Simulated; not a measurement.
Problem. Each is relaxed and computed with LDA (plane waves, PAW). Which is the only one with a gap?
A) HfB, rock salt
B) HfC, rock salt
C) HfS2, CdI2 type
D) HfB2, P6/mmm (Hf on 1a, B on 2d)

Solution. C, HfS2, CdI2 type. HfS2: gap 0.58 eV (indirect); HfB2: metal; HfC: metal; HfB: metal. Standing as an ambient phase not checked: HfB, rock salt. Weakly bound layers, chains or molecules computed without a dispersion correction, so cells and soft constants are ill determined: HfS2, CdI2 type. All cells were relaxed under the symmetry of their starts (and spin orders); stability against distortions was not tested throughout. Rows with no word on spin ran without spin polarisation. Spin–orbit coupling is left out wherever it is not named.

Potentials: the later of the program's two PAW sets.
